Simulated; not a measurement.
Simulated powder pattern, Co Kα, λ = 1.79026 Å (kinematic, ideal powder, no thermal factors, no anomalous dispersion; the 30 strongest lines at most, above 1 %, up to 2θ = 90°):

```
2θ (°)  I/Imax (%)
------  ----------
25.84          9.4
37.78          6.9
46.34          100
53.13           16
54.50           30
61.27          2.8
67.02          2.0
79.59           19
80.71          9.3
```

The pattern belongs to a structure relaxed with the unnamed program at the LDA level (PAW).

Q: Which compound is it?
(A) Ti, bcc (W type)
(B) Ti3AlC, anti-perovskite
(C) TiO2, anatase
(D) TiAl, L1₀ or tetragonal B2

A: D, TiAl, L1₀ or tetragonal B2

Q: Give the lattice parameters.

A: a = 2.765 Å, c = 4.003 Å.

Space group P4/mmm (L1₀ or tetragonal B2). The LDA relaxation kept the symmetry of its start; of distortions, only those at the zone centre were tested. The run is not spin-polarised. Axis ratios of metals converge slowly with the k-mesh, so a and c are less sure than the volume.

Potentials: the earlier of the program's two PAW sets. The files were generated under PBE; for other functionals the program regenerates the frozen cores, and for LDA and PBEsol the local potential too.
